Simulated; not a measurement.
Polymorphs of ZnS, each relaxed with the unnamed program at the HSE06 level (PAW):

A: rock salt (Fm-3m)
a = b = c = 5.0779 Å, α = β = γ = 90.00°

| atom | site | symmetry | x | y | z |
|---|---|---|---|---|---|
| Zn | 4a | m-3m | 0.0000 | 0.0000 | 0.0000 |
| S | 4b | m-3m | 0.5000 | 0.5000 | 0.5000 |

B: NiAs type (P6_3/mmc)
a = b = 3.5990 Å, c = 5.9001 Å, α = β = 90.00°, γ = 120.00°

```csv
atom,site,symmetry,x,y,z
Zn,2a,-3m.,0.0000,0.0000,0.0000
S,2c,-6m2,0.3333,0.6667,0.2500
```

C: zinc blende (F-43m)
a = b = c = 5.425 Å, α = β = γ = 90.00°

```json
[
 {"atom": "S", "site": "4c", "symmetry": "-43m", "x": "0.2500", "y": "0.2500", "z": "0.2500"},
 {"atom": "Zn", "site": "4a", "symmetry": "-43m", "x": "0.0000", "y": "0.0000", "z": "0.0000"}
]
```

Problem. Put the candidates in order of energy per atom at 0 K, lowest first, for HSE06.

Solution. C (+0 meV/atom), A (+322 meV/atom), B (+339 meV/atom)

Problem. Give each one's gap.

Solution. A 0.72 eV; B 1.48 eV; C 3.28 eV.

Constructed cells (a structure type filled with these elements, in neither database checked): B. Not the usual ambient phase: A; B. All cells were relaxed under the symmetry of their starts (and spin orders); stability against distortions was not tested throughout.

Potentials: the later of the program's two PAW sets.
